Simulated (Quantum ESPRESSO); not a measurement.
Field gradients of H2O from the PAW reconstruction of the field gradient on a scalar-relativistic PBE ground state (a modified build of Quantum ESPRESSO, JTH datasets). The input of pw.x:

```
&CONTROL
  calculation = 'scf'
  prefix = 'x'
  pseudo_dir = './pseudo'
  outdir = './out'
  tprnfor = .true.
/
&SYSTEM
  ibrav = 0
  nat = 6
  ntyp = 2
  ecutwfc = 60
  ecutrho = 240
  occupations = 'fixed'
  nbnd = 12
/
&ELECTRONS
  conv_thr = 1e-11
/
ATOMIC_SPECIES
H 1.008 H.GGA_PBE-JTH.UPF
O 15.999 O.GGA_PBE-JTH.UPF
CELL_PARAMETERS angstrom
    3.348090000000     0.000000000000     0.000000000000
    0.000000000000     3.348090000000     0.000000000000
    0.000000000000     0.000000000000     3.239950000000
ATOMIC_POSITIONS crystal
H      0.336588867175     0.336588867175     0.313566829889
H      0.163411132825     0.836588867175     0.813566829889
H      0.663411132825     0.663411132825     0.313566829889
H      0.836588867175     0.163411132825     0.813566829889
O      0.000000000000     0.000000000000     0.008820000000
O      0.500000000000     0.500000000000     0.508820000000
K_POINTS automatic
7 7 7 0 0 0
```
The cell was made here from a computed Materials Project entry: H1 and its equivalents moved by 0.04 Å along (0.16, 0.16, -0.97), space group kept. The parent is H2O in P4₂nm; whether this form has been observed was not checked. Stability against distortions was not tested.

Vzz is the sum of three terms, each taken along its main axis: the smooth valence density, the ions (nucleus and frozen core) with the augmentation charges of all other spheres, and the all-electron minus smooth density in the atom's own sphere. The split hangs on the datasets.  Cores are frozen. Against all-electron runs on small test molecules, this scheme's |Vzz| missed by −3 to +1 % on H, −2 to +6 % on O.

```csv
site,smooth valence density,ions and other spheres,own sphere,Vzz (a.u.)
"H (atoms 1, 2, 3, 4)",-1.417,1.731,?,?
"O (atoms 5, 6)",-0.059,-0.254,?,?
```

Question: Some entries are withheld; supply them.

Answer: 
- H (atoms 1, 2, 3, 4), own sphere: -0.004
- H (atoms 1, 2, 3, 4), Vzz (a.u.): 0.310
- O (atoms 5, 6), own sphere: -0.999
- O (atoms 5, 6), Vzz (a.u.): -1.312
